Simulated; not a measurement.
## Na3TeH and its competing phases

Level of theory: DFT PBE, scalar-relativistic, plane waves, PAW. Settings: cutoff 420 eV, Γ-centred meshes spaced at most about 0.3 Å⁻¹ (2π included), Gaussian smearing. No spin polarisation.

Formation energies are uncorrected and refer to the elements' standard structures at the same level (H₂ as a molecule).

Temperature and zero-point effects are left out. These runs have no spin–orbit coupling, which can matter for Te. The reference form of Te is held partly by dispersion forces, which this level lacks. With hydrogen, zero-point motion can shift formation energies by some tens of meV/atom.

The competitors are the elements and 3 reference phases of this chemical system (from databases or known types: Na2Te, NaH, NaTe3), relaxed at the same level; other known phases may be missing.

The candidate was reached from: antiperovskite family, tilts a0a0a0.

```cif
data_structure
_symmetry_space_group_name_H-M 'Pm-3m'
_symmetry_Int_Tables_number 221
_cell_length_a 4.7600
_cell_length_b 4.7600
_cell_length_c 4.7600
_cell_angle_alpha 90.000
_cell_angle_beta 90.000
_cell_angle_gamma 90.000
_cell_volume 107.85
loop_
_atom_site_label
_atom_site_type_symbol
_atom_site_symmetry_multiplicity
_atom_site_Wyckoff_symbol
_atom_site_fract_x
_atom_site_fract_y
_atom_site_fract_z
_atom_site_occupancy
Na1 Na 3 d 0.50000 0.00000 0.00000 1
Te1 Te 1 b 0.50000 0.50000 0.50000 1
H1 H 1 a 0.00000 0.00000 0.00000 1
```

**Question.** Is it stable, and against what?

**Answer.** Too close to call. Its formation energy is -0.643 eV/atom. The lowest competing mixture at this composition is this:

```csv
phase,space group,source,share of atoms,ΔE_f (eV/atom)
NaH,Fm-3m (No. 225),COD,0.4000,-0.196
Na2Te,Fm-3m (No. 225),COD,0.6000,-0.940
```

The mixture lies at -0.642 eV/atom, and the candidate lies level with it within the noise. The candidate matches no cell in the subsets of the Crystallography Open Database and the Materials Project at hand. Checks: no imaginary mode on a 2×2×2 q mesh. It has the antiperovskite type.
